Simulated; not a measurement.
## How far is this CdHg5Te6 from the hull?

The calculation used DFT PBE, scalar-relativistic, plane waves, PAW. All cells share a 420 eV cutoff and Γ-centred k meshes spaced at most about 0.3 Å⁻¹ (about 0.25 or finer for metals, 2π included). No spin polarisation.

The zero of energy is the elements' standard structures at the same level; no fitted shifts are applied. The references include crystalline Hg.

These are static total energies at zero pressure. Spin–orbit coupling, which can matter for Hg and Te, is left out. The reference form of Te is held partly by dispersion forces, which this level lacks.

The competitors are the elements and 9 reference phases of this chemical system (from databases or known types, among them Cd2Hg, Cd3Hg, CdHg, CdHg2, CdHg3, CdHgTe2, CdTe, HgTe), relaxed at the same level; other known phases may be missing.

The candidate was reached from: Cd and Hg ordered on rock salt sites.

```
Cd Hg Te
1.0
     4.33418    0.00000    0.00000
     0.00000    4.33418    0.00000
     0.00000    0.00000   18.46485
Cd Hg Te
1 5 6
Direct
  0.50000 0.50000 0.50000
  0.00000 0.00000 0.00000
  0.50000 0.50000 0.16630
  0.00000 0.00000 0.33409
  0.00000 0.00000 0.66591
  0.50000 0.50000 0.83370
  0.00000 0.00000 0.16920
  0.50000 0.50000 0.33757
  0.00000 0.00000 0.50000
  0.50000 0.50000 0.66243
  0.00000 0.00000 0.83081
  0.50000 0.50000 0.00000
```

Problem. Into what would it decompose?

Solution. Its formation energy is -0.071 eV/atom. The lowest competing mixture at this composition is this:

```
phase      space group             source  share of atoms  ΔE_f (eV/atom)
 CdTe  F-43m (No. 216)                COD          0.1667          -0.464
 HgTe  F-43m (No. 216)  Materials Project          0.8333          -0.175
```

The mixture lies at -0.223 eV/atom, and the candidate lies 152 meV/atom above it. The candidate matches no cell in the subsets of the Crystallography Open Database and the Materials Project at hand. It is metastable at best. Whether it is a true minimum wasn't tested by phonons.
